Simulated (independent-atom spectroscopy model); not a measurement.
**Angle-resolved photoemission from 3.2 nm Bi₂Se₃ on SrTiO₃**

Simulated: angle-resolved photoelectron peak ratio of a uniform film on a substrate, with effective attenuation lengths from TPP-2M inelastic mean free paths (nominal band gaps) corrected for elastic scattering by the single-scattering albedo, Dirac-Hartree-Slater cross sections, magic-angle geometry in the dipole approximation. Angles are from the surface normal. Film Bi₂Se₃ (6.27 g/cm³) on SrTiO₃ (5.12 g/cm³), photon energy 5414.7 eV, peaks Bi 3d5/2 (film) and Ti 1s (substrate).

Attenuation lengths: 4.43 nm for the film peak in the film, 1.02 nm for the substrate peak in the film and 0.856 nm in the substrate.

The ratio is R = R∞·[1 − exp(−d/(L_f cos θ))]/exp(−d/(L_s cos θ)), with L_f and L_s the first two lengths and R∞ = 4.977 the ratio of the bulk signals, which holds the third.

| emission angle (°) | film/substrate ratio |
| --- | --- |
| 0 | 58.6 |
| 10 | 62.2 |
| 20 | 74.8 |
| 30 | 105 |
| 40 | 181 |
| 45 | 267 |
